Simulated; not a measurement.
The cell whose phonons are given is a generated cell of Al2Cu: the first start was made by placing the elements on the sites of a structure type, and the end was not matched to a known phase here, so it may be hypothetical. Known forms of Al2Cu include space group No. 140.

Phonons of a relaxed structure of Al2Cu by density-functional perturbation theory (low response-accuracy setting, no LO–TO term) at Γ and zone-boundary points with q components 0 or ½ of the primitive reciprocal vectors. The numbers are results of PBEsol (plane waves to 420 eV, PAW, scalar-relativistic), not measurements. Γ-centred k-mesh 22×22×22, Fermi–Dirac smearing 0.05 eV. The values are rounded to 5 cm⁻¹; in metals and narrow-gap cells they move by 10 % and more with mesh and smearing.

```
Al2Cu
1.0
   -1.38569     1.87362     4.11603
    1.38569    -1.87362     4.11603
    1.38569     1.87362    -4.11603
Cu Al
1 2
Direct
  0.00000   0.00000   0.00000
  0.66162   0.66162   0.00000
  0.33838   0.33838   0.00000
```

Space group Immm (No. 71), AFLOW prototype AB2_oI6_71_a_g (as in MoPt2).

```
q                 wavenumbers (cm⁻¹; i marks imaginary)
-----------  ------------------------------------------
Γ                  0 (×3), 140, 170, 180, 210, 290, 350
S (½, 0, 0)   85, 95, 120, 125, 165, 175, 210, 305, 345
R (0, ½, 0)  85, 105, 130, 165, 225 (×2), 275, 330, 340
T (½, ½, 0)  95, 110, 120, 185, 190, 215, 300, 335, 350
```

What do these wavenumbers say about the structure?

No instability shows at these points (nothing beyond 15i cm⁻¹, the threshold used here). Other wavevectors were not sampled, so this does not prove stability.

No spin polarisation in the result.
